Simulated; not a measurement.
InAs:
```xyz
2
Lattice="0.0000 3.0538 3.0538 3.0538 0.0000 3.0538 3.0538 3.0538 0.0000" Properties=species:S:1:pos:R:3 pbc="T T T"
In     0.0000     0.0000     0.0000
As     1.5269     1.5269     1.5269
```

Relaxed with r²SCAN.

Question: Give charges and volumes of the independent atoms from Bader basins, r²SCAN (plane waves, PAW).

Answer: 

```
atom  Bader charge (e)  Bader volume (Å³)
----  ----------------  -----------------
In1              +0.84               23.7
As2              -0.84               33.3
```

Space group F-43m (zinc blende). The r²SCAN relaxation kept the symmetry of its start.

Potentials: the earlier of the program's two PAW sets. The files were generated under PBE; for other functionals the program regenerates the frozen cores, and for LDA and PBEsol the local potential too.
